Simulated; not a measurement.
A plane-wave DFT run (scalar-relativistic PAW potentials unless the input names others): input and command.

```yaml
crystal:
  lattice:
    - [4.3212627947, 0.0, 0.0]
    - [0.0, 4.3212627947, 0.0]
    - [0.0, 0.0, 4.3212627947]
  atoms:
    - { symbol: Ba, position: [0.0, 0.0, 0.0] }
    - { symbol: Mn, position: [0.0, 0.5, 0.5], spin: 3.87 }
    - { symbol: Mn, position: [0.5, 0.0, 0.5], spin: 3.87 }
    - { symbol: Mn, position: [0.5, 0.5, 0.0], spin: 3.87 }
basis:
  ecutwfc: 420
kpoints:
  mp_grid: { grid: [12, 12, 12] }
hamiltonian:
  xc: pbe
scf:
  occupations: { method: gaussian, width: 0.1 }
  max_iter: 60
output:
  Forces: true
  eigenvalues: true
  stress: true
magnetization:
  spin_polarized: true
```

```bash
dft run input.yaml --threads 1 --pin off --max-ram 2560MiB --backend cpu --events-out ev --progress --plain --runs-dir out
```

Task: What is wrong with this input?

Result: The program refuses it, because of a misspelt key (the key output.forces typed as Forces). With the key spelt rightly it is accepted.

Abridged log:
```
Error: YAML parse error: error: line 21 column 3: unknown field `Forces`, expected one of write_density, write_potential, write_potential_components, volumetric_format, write_bands, fatbands, populations, hubbard, elf, band_densities, bader, dos, optics, efg, charged_corrections, wannier, polarization, topological_invariants, transmission, current_voltage, crpa, pair_interaction, rpa_energy, embedding, core_levels, xc_energy_on_converged_density, boltztrap, local_orbitals, orbitals, eigenstates, states_by_energy, atomic_orbital_hamiltonian, active_space, given_orbital_levels, support_matrices, ...
  --> <input>:21:3
   |
19 |   max_iter: 60
20 | output:
21 |   Forces: true
   |   ^ unknown field `Forces`, expected one of write_density, write_potential, write_potential_components, volumetric_format, write_bands, fatbands, populations, hubbard, elf, band_densities, bader, dos, optics, efg, charged_corrections, wannier, polarization, topological_invariants, transmission, current_voltage, crpa, pair_interaction, rpa_energy, embedding, core_levels, xc_energy_on_converged_density, boltztrap, local_orbitals, orbitals, eigenstates, states_by_energy, atomic_orbital_hamiltonian, active_space, given_orbital_levels, support_matrices, forces, stress, cutoff_correction, eigen ...
22 |   eigenvalues: true
23 |   stress: true
   |
```